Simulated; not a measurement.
Yb3PbO (anti-perovskite, space group No. 221), DFT-PBE with PAW potentials, all energies at zero smearing, with the estimated change up to a 700 eV cutoff added, with one set of potentials and settings (totals compare only within such a set). Cell of 5 atoms (1 Pb, 1 O, 3 Yb): -53863.723 eV.

| element | reference phase | E (eV/atom) |
|---|---|---|
| Pb | Fm-3m, 1 atoms in the cell | -11906.4191 |
| O | C2/m, 4 atoms in the cell, spin-polarised | -565.0000 |
| Yb | Fm-3m, 1 atoms in the cell | -13795.0278 |

Formation energy per atom, worked out: (-53863.723 − 1×(-11906.4191) − 1×(-565.0000) − 3×(-13795.0278))/5 = -1.444 eV/atom (-139 kJ per mol of atoms), at 0 K, without zero-point energy or fitted corrections.

Space group Pm-3m (anti-perovskite). The workflow started from an entry of the Crystallography Open Database (COD). Its standing as an ambient phase is unchecked. The PBE relaxation kept the symmetry of its start; whether a distortion lowers the energy is not shown. The workflow began spin-polarised and lost its moments. The 4f shell is in the valence. No Hubbard U is applied. The references are the lowest solids computed at this level, not always the standard phases (solids in place of the gases). Scalar-relativistic: spin–orbit coupling is off unless named, which matters more the heavier the elements.

Potentials: the later of the program's two PAW sets.
